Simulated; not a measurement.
# Computed properties of LiC$_{6}$

LiC$_{6}$:
```
CELL_PARAMETERS angstrom
      4.30917     0.00000     0.00000
     -2.15459     3.73185     0.00000
      0.00000     0.00000     3.65637
ATOMIC_POSITIONS crystal
  Li 0.00000 0.00000 0.00000
  C  0.00000 0.33361 0.50000
  C  0.00000 0.66639 0.50000
  C  0.66639 0.00000 0.50000
  C  0.33361 0.00000 0.50000
  C  0.66639 0.66639 0.50000
  C  0.33361 0.33361 0.50000
```

Space group P6/mmm (No. 191); conventional cell a = b = 4.309 Å, c = 3.656 Å, α = β = 90.00°, γ = 120.00°.

Method: plane-wave PAW PBEsol. Structure relaxed to zero pressure with the same functional. Other levels are named where they apply.

**Cell and energy**

| Quantity | Value |
|---|---|
| Volume per atom | 8.40 Å³ |
| Density | 2.23 g/cm³ |
| Formation energy from the elements (no fitted shifts) | -0.036 eV/atom |

**Electronic structure**

| Property | Result |
|---|---|
| Electronic character | metallic (no gap) |
| Density of states at the Fermi level | 0.16 states/eV per atom (mean over ±0.08 eV) |

**Mechanics**

| Quantity | Value |
|---|---|
| Bulk modulus (Birch–Murnaghan fit) | 63.5 GPa |
| Pressure derivative B′ | 4.7 |
| Elastic constants (relaxed ions, GPa) | C11 = 940, C12 = 161, C13 = 1.9, C33 = 68.2, C44 = 18.8 |
| Mechanical stability | stable (all eigenvalues of C positive) |

**Phonons**

| Item | Result |
|---|---|
| Highest zone-centre frequency | 1423 cm⁻¹ |
| Zone-centre stability | no imaginary mode at Γ |

The first step of the workflow began from a Materials Project structure, measured or hypothetical; the Crystallography Open Database copy checked does not list it. Its standing as an ambient phase is unchecked. The PBEsol relaxation kept the symmetry of its start. As this level gives no gap, shear constants depend on the k-mesh and smearing (Fermi–Dirac, 0.1 eV here). As this level gives no gap, phonon frequencies hold no LO–TO term and depend on the k-mesh and smearing (Fermi–Dirac, 0.1 eV here). The references are the lowest solids computed at this level, not always the standard phases.

Potentials: the earlier of the program's two PAW sets. The files were generated under PBE; for other functionals the program regenerates the frozen cores, and for LDA and PBEsol the local potential too.
